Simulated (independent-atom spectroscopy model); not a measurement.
Calculated for a thin film: kinematic factor at the mean atomic weight, Rutherford cross section in the laboratory frame with L'Ecuyer screening, area = atoms × cross section. Energy loss, isotope splitting and nuclear resonances are left out, resolution is ideal, and atoms about as light as the ion give no peak. Conditions: 2 MeV ⁴He ions, scattering angle 165°.

Problem. Every element of the compound shows at least one peak. Which elements are present, and in what ratio?

```tsv
energy (keV)	relative intensity
1477	24.8
1561	18.2
1638	100.0
```

In this model the signal per atom, relative to the largest, is 0.496 for the peak at 1477, 0.726 for the peak at 1561, 1.00 for the peak at 1638.

Solution. Cr₂CuSe₄. Assignments: 1477 Cr, 1561 Cu, 1638 Se. Intensity over signal per atom gives Cr 24.8/0.496 ≈ 50, Cu 18.2/0.726 ≈ 25, Se 100.0/1.00 ≈ 100, in the ratio 2 : 1 : 4.
